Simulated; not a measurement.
Input:

Input:
```yaml
crystal:
  lattice:
    - [4.0955388186, 0.0, 0.0]
    - [-2.0477694093, 3.5468406591, 0.0]
    - [0.0, 0.0, 6.7603508109]
  atoms:
    - { symbol: Mg, position: [0.0, 0.0, 0.0] }
    - { symbol: Al, position: [0.6666666667, 0.3333333333, 0.367652038] }
    - { symbol: Al, position: [0.3333333333, 0.6666666667, 0.632347962] }
    - { symbol: Ge, position: [0.6666666667, 0.3333333333, 0.7571757969] }
    - { symbol: Ge, position: [0.3333333333, 0.6666666667, 0.2428242031] }
kpoints:
  mp_grid: { grid: [12, 12, 6] }
hamiltonian:
  xc: r2scan
  pseudopotentials: { kind: paw }
scf:
  occupations: { method: gaussian, width: 0.05 }
relax:
  f_tol: 0.01
  max_steps: 60
  cell: { stress_tol: 0.015 }
output: { eigenvalues: true }
```

Output (shortened):

```
Pseudopotential: Mg, paw, valence charge 10
Pseudopotential: Al, paw, valence charge 3
Pseudopotential: Ge, paw, valence charge 14
Functional definition: r2SCAN
Crystal: 5 atoms, lattice volume = 98.202 Å³
Basis set: ecut = 500 eV, 2539 PW (Γ), exchange–correlation on 120×120×200 points (64 copies of the dense FFT grid, shifted against one another)
Bands: 27, of which v1, the nominal top of the filled ones, is band 22 counted from 1 (21 counted from 0)
Symmetry: 12 space group operations
Space group: P-3m1 (ITA 164), of the structure as read, at distance tolerance 4.6e-5 Å
k-points: 100 of 864
SCF iter   1: F=—  HF=-11613.633497 eV  |F-HF|=—  |Δ(HF+E_count)|=         —  Δρ=6.79e-3  dr2=6.46e-2  dr2_τ=1.73e-2  ethr=1.77e-3  ⟨swp⟩=6.7  Hψ=12241  notcnv=0
preconditioner: auto → Kerker (q_TF=auto, 2.387 Å⁻¹)
SCF iter   2: F=—  HF=-11613.696257 eV  |F-HF|=—  |Δ(HF+E_count)|=   6.28e-2  Δρ=3.96e-3  dr2=2.72e-2  dr2_τ=1.07e-4  ethr=1.47e-4  ⟨swp⟩=2.0  Hψ=5711  notcnv=0  defer=90
SCF iter   3: F=—  HF=-11613.693511 eV  |F-HF|=—  |Δ(HF+E_count)|=   2.75e-3  Δρ=2.08e-3  dr2=8.12e-3  dr2_τ=6.22e-5  ethr=6.19e-5  ⟨swp⟩=2.2  Hψ=3429  notcnv=0  defer=90
SCF iter   4: F=—  HF=-11613.692014 eV  |F-HF|=—  |Δ(HF+E_count)|=   1.50e-3  Δρ=4.94e-4  dr2=5.51e-4  dr2_τ=2.90e-6  ethr=1.85e-5  ⟨swp⟩=2.0  Hψ=3792  notcnv=0  defer=90
SCF iter   5: F=—  HF=-11613.692007 eV  |F-HF|=—  |Δ(HF+E_count)|=   6.90e-6  Δρ=2.03e-4  dr2=1.05e-4  dr2_τ=2.84e-7  ethr=1.25e-6  ⟨swp⟩=2.3  Hψ=3626  notcnv=0  defer=90
SCF iter   6: F=—  HF=-11613.691991 eV  |F-HF|=—  |Δ(HF+E_count)|=   1.55e-5  Δρ=5.17e-5  dr2=4.51e-6  dr2_τ=3.39e-8  ethr=2.39e-7  ⟨swp⟩=2.0  Hψ=4713  notcnv=0  defer=90
SCF iter   7: F=—  HF=-11613.691992 eV  |F-HF|=—  |Δ(HF+E_count)|=   8.59e-7  Δρ=9.90e-6  dr2=9.12e-8  dr2_τ=2.25e-9  ethr=2.27e-10  ⟨swp⟩=7.6  Hψ=14334  notcnv=0
SCF iter   8: F=-11613.691992 eV  HF=-11613.691992 eV  |F-HF|=2.72e-9  |Δ(HF+E_count)|=   5.73e-8  Δρ=2.67e-6  dr2=9.58e-9  dr2_τ=4.74e-11  ethr=2.07e-10  ⟨swp⟩=2.0  Hψ=9708  notcnv=0
SCF 1 converged in 8 iterations: F = -11613.691992 eV  dr2 = 9.58e-9
relax step   1: F+E_penalty+E_count = -11613.69199208 eV  Δ(F+E_penalty+E_count) = +0.000e0 eV  max|allowed force component| = 7.738e-3 eV/Å  Δτ_max = 0.0000 Å  P = +0.011 GPa  Ω = 98.202 Å³  (8 SCF iters, dr2 threshold 1.00e-7 eV, accepted)
Crystal: 5 atoms, lattice volume = 98.257 Å³
iter 1 solved again at ethr=1.13e-7 eV; its pass at ethr=3.10e-3 eV (dr2=4.99e-5 eV) is discarded
SCF iter   1: F=—  HF=-11613.692004 eV  |F-HF|=—  |Δ(HF+E_count)|=         —  Δρ=1.57e-4  dr2=4.94e-5  dr2_τ=2.16e-5  ethr=1.13e-7  ⟨swp⟩=2.0  Hψ=13777  notcnv=0
preconditioner: auto → Resta (q_TF=auto, 2.386 Å⁻¹)
SCF iter   2: F=—  HF=-11613.692042 eV  |F-HF|=—  |Δ(HF+E_count)|=   3.75e-5  Δρ=9.49e-5  dr2=1.01e-5  dr2_τ=8.96e-8  ethr=1.12e-7  ⟨swp⟩=2.0  Hψ=3417  notcnv=0
SCF iter   3: F=—  HF=-11613.692040 eV  |F-HF|=—  |Δ(HF+E_count)|=   1.68e-6  Δρ=2.33e-5  dr2=6.74e-7  dr2_τ=4.73e-9  ethr=2.29e-8  ⟨swp⟩=2.0  Hψ=3159  notcnv=0
SCF iter   4: F=-11613.692040 eV  HF=-11613.692040 eV  |F-HF|=1.56e-8  |Δ(HF+E_count)|=   2.37e-7  Δρ=4.09e-6  dr2=2.18e-8  dr2_τ=2.34e-10  ethr=6.10e-11  ⟨swp⟩=3.3  Hψ=12018  notcnv=0
SCF 2 converged in 4 iterations: F = -11613.692040 eV  dr2 = 2.18e-8
relax step   2: F+E_penalty+E_count = -11613.69204016 eV  Δ(F+E_penalty+E_count) = -4.808e-5 eV  max|allowed force component| = 4.959e-3 eV/Å  Δτ_max = 0.0031 Å  P = +0.005 GPa  Ω = 98.257 Å³  energy of the carried Pulay correction = -1.007e-5 eV  (4 SCF …
Crystal: 5 atoms, lattice volume = 98.239 Å³
iter 1 solved again at ethr=1.05e-8 eV; its pass at ethr=3.10e-3 eV (dr2=4.63e-6 eV) is discarded
SCF iter   1: F=—  HF=-11613.692049 eV  |F-HF|=—  |Δ(HF+E_count)|=         —  Δρ=5.51e-5  dr2=4.61e-6  dr2_τ=4.45e-6  ethr=1.05e-8  ⟨swp⟩=2.0  Hψ=13791  notcnv=0
preconditioner: auto → Resta (q_TF=auto, 2.386 Å⁻¹)
SCF iter   2: F=—  HF=-11613.692055 eV  |F-HF|=—  |Δ(HF+E_count)|=   5.33e-6  Δρ=3.25e-5  dr2=8.80e-7  dr2_τ=9.97e-9  ethr=1.05e-8  ⟨swp⟩=2.0  Hψ=3501  notcnv=0
SCF iter   3: F=—  HF=-11613.692055 eV  |F-HF|=—  |Δ(HF+E_count)|=   1.17e-7  Δρ=6.45e-6  dr2=4.43e-8  dr2_τ=4.45e-10  ethr=2.00e-9  ⟨swp⟩=2.0  Hψ=3121  notcnv=0
SCF iter   4: F=-11613.692055 eV  HF=-11613.692055 eV  |F-HF|=5.31e-10  |Δ(HF+E_count)|=   9.91e-9  Δρ=1.23e-6  dr2=1.83e-9  dr2_τ=2.16e-11  ethr=4.93e-12  ⟨swp⟩=3.1  Hψ=11915  notcnv=0
SCF 3 converged in 4 iterations: F = -11613.692055 eV  dr2 = 1.83e-9
relax step   3: F+E_penalty+E_count = -11613.69205451 eV  Δ(F+E_penalty+E_count) = -1.435e-5 eV  max|allowed force component| = 1.441e-3 eV/Å  Δτ_max = 0.0007 Å  P = +0.005 GPa  Ω = 98.239 Å³  energy of the carried Pulay correction = -6.871e-6 eV  (4 SCF …
Crystal: 5 atoms, lattice volume = 98.239 Å³
iter 1 solved again at ethr=5.95e-8 eV; its pass at ethr=3.10e-3 eV (dr2=2.62e-5 eV) is discarded
SCF iter   1: F=—  HF=-11613.692061 eV  |F-HF|=—  |Δ(HF+E_count)|=         —  Δρ=9.02e-6  dr2=3.04e-9  dr2_τ=9.30e-10  ethr=5.95e-8  ⟨swp⟩=3.2  Hψ=19724  notcnv=0
preconditioner: auto → Resta (q_TF=auto, 2.386 Å⁻¹)
SCF iter   2: F=—  HF=-11613.692061 eV  |F-HF|=—  |Δ(HF+E_count)|=   2.75e-7  Δρ=4.58e-6  dr2=1.17e-9  dr2_τ=2.23e-9  ethr=6.90e-12  ⟨swp⟩=3.1  Hψ=5965  notcnv=0
SCF iter   3: F=—  HF=-11613.692061 eV  |F-HF|=—  |Δ(HF+E_count)|=   2.77e-7  Δρ=3.20e-7  dr2=1.11e-10  dr2_τ=1.60e-12  ethr=2.65e-12  ⟨swp⟩=2.0  Hψ=4807  notcnv=0
SCF iter   4: F=—  HF=-11613.692061 eV  |F-HF|=—  |Δ(HF+E_count)|=  6.06e-10  Δρ=2.72e-7  dr2=2.56e-11  dr2_τ=6.02e-12  ethr=1.00e-12  ⟨swp⟩=2.2  Hψ=4198  notcnv=0
SCF iter   5: F=-11613.692061 eV  HF=-11613.692061 eV  |F-HF|=1.09e-11  |Δ(HF+E_count)|=  7.06e-10  Δρ=5.15e-8  dr2=2.11e-12  dr2_τ=1.49e-13  ethr=1.00e-12  ⟨swp⟩=4.2  Hψ=12042  notcnv=0
SCF 4 converged in 5 iterations: F = -11613.692061 eV  dr2 = 2.11e-12
relax step   4: F+E_penalty+E_count = -11613.69206142 eV  Δ(F+E_penalty+E_count) = -6.910e-6 eV  max|allowed force component| = 1.440e-3 eV/Å  Δτ_max = 0.0000 Å  P = +0.005 GPa  Ω = 98.239 Å³  stress off target by 6.55e-3 GPa  SCF on the basis re-selected at …
basis re-selected at this cell: Δ(F+E_penalty+E_count) = -6.910e-6 eV, ΔP = +0.000 GPa vs the last step
the relaxation is at rest under the 12 symmetry operations that the run kept from its start: a minimum is not shown …
SCF converged after 5 iterations
Stability not checked: this state was not tested for a lower state beside it, because too few of the mixer's solves of this state at the end of the SCF gave a …
Free energy (F): -11613.692061 eV
Harris-Foulkes:  -11613.692061 eV  (|F-HF|=1.09e-11)
Internal energy: -11613.691308 eV  (E = F + TS)
E sigma→0 (E₀):  -11613.691685 eV
Entropy (-TS):   -0.000753 eV (-0.151 meV/atom)
Fermi energy:    8.191220 eV
--- Per-component energies (eV) ---
  E_band       = -650.294959
  E_kinetic    = 345.896070
  E_local      = -6899.728975  (includes V_loc(G=0)·N_el)
  E_nonlocal   = 954.423016
  E_hartree    = 2938.888312
  E_xc         = -239.957069
  E_vxc        = -238.963705  (∫ρ·V_xc dr)
  E_paw        = -5310.862000  (= ΣΔE_a)
  E_vpaw       = -702.431971  (= ΣTr[D̂ρ^β])
  E_aug_tail   = 0.000029  (compensation charges beyond the density's cutoff)
  E_vtau       = 12.733985  (kinetic-family band-sum trace: ∫τ·v_τ [+ j·A + Jᵃ·Aᵃ] dr)
  E_ewald      = -3400.032735
  E_core_change = -2.317956  (= ΣΔE_core)
  E_smearing   = -0.000753  (= −TS)
  E_closure    =  0.000000  (closes the sum)
  Σ components = -11613.692061   (vs F -11613.692061, Δ=0.00e0)
  [band-id]    e_kinetic+e_local+e_nonlocal+2·e_hartree+e_vxc+e_vpaw+e_augmentation_tail+e_vtau = -650.294927   (vs E_band -650.294959, Δ=3.14e-5)
--- Forces (eV/Å), atoms counted from 1 ---
  atom   1  Mg     0.00000000     0.00000000     0.00000000
  atom   2  Al     0.00000000     0.00000000     0.00118494
  atom   3  Al     0.00000000     0.00000000    -0.00118494
  atom   4  Ge     0.00000000     0.00000000     0.00144000
  atom   5  Ge     0.00000000     0.00000000    -0.00144000
  max |Σ_I F_I| component: 4.63e-18 eV/Å
--- Stress (GPa, compression-positive) ---
        0.006551       0.000000       0.000000
        0.000000       0.006551       0.000000
        0.000000       0.000000       0.000514
  P = ⅓ Tr σ = 0.0045 GPa (0.045 kbar)
--- Band table (eV; the first three rows and the last of 100) ---
  k-point 0: bands = ["-71.8959", "-36.9981", "-36.9902", "-36.9902", "-16.6134", "-16.6132", "-16.6132", "-16.6125", "-16.6106", "-16.6106", "-16.5840", "-16.5840", "-16.5823", "-16.5823", "-4.0887", "-1.9549", "1.4607", "6.6788", "6.6788", "8.1532", …
  k-point 1: bands = ["-71.8959", "-36.9981", "-36.9902", "-36.9902", "-16.6134", "-16.6132", "-16.6132", "-16.6125", "-16.6105", "-16.6105", "-16.5842", "-16.5842", "-16.5822", "-16.5822", "-4.0211", "-2.1750", "1.8575", "6.7271", "6.7271", "7.3272", …
  k-point 2: bands = ["-71.8959", "-36.9981", "-36.9902", "-36.9902", "-16.6132", "-16.6132", "-16.6132", "-16.6126", "-16.6105", "-16.6105", "-16.5844", "-16.5844", "-16.5820", "-16.5820", "-3.8446", "-2.5995", "2.8122", "5.8476", "6.8439", "6.8439", …
  k-point 99: bands = ["-71.8958", "-36.9980", "-36.9910", "-36.9910", "-16.6140", "-16.6140", "-16.6114", "-16.6113", "-16.6073", "-16.6073", "-16.5815", "-16.5815", "-16.5813", "-16.5809", "-1.3178", "-1.3178", "1.8304", "1.8304", "3.1720", "3.6405", …
--- Relaxed structure (3 steps of the walk, 3 accepted, 1 SCFs on fresh bases) ---
  F+E_penalty+E_count = -11613.69206142 eV   max|allowed force component| = 1.440e-3 eV/Å   (the final SCF, on the basis selected at the relaxed cell)
  cell:  # Å, volume = 98.2394 Å³
    - [4.093657201099284, 0.0, 0.0]
    - [-2.046828600549642, 3.5452111305370826, 0.0]
    - [0.0, 0.0, 6.769117279627997]
  atoms:
    - { symbol: Mg, position: [0.0, 0.0, 0.0] }
    - { symbol: Al, position: [0.6666666666666666, 0.3333333333333333, 0.3680127524491281] }
    - { symbol: Al, position: [0.3333333333333333, 0.6666666666666666, 0.6319872475508718] }
    - { symbol: Ge, position: [0.6666666666666666, 0.3333333333333333, 0.7570991940444645] }
    - { symbol: Ge, position: [0.3333333333333333, 0.6666666666666666, 0.24290080595553545] }
```

Cost: about 3 core-minutes (a rough figure) on shared cores.

The workflow started from a Materials Project entry (that database holds measured and hypothetical structures alike); the Crystallography Open Database copy checked does not list it. Whether it is the stable phase at ambient conditions was not checked. The cell was relaxed with r²SCAN under the symmetry of its start; its stability against distortions is not shown here. Scalar-relativistic: spin–orbit coupling is off unless named, which matters more the heavier the elements.

Potentials: the later of the program's two PAW sets.

The program is a plane-wave DFT code.
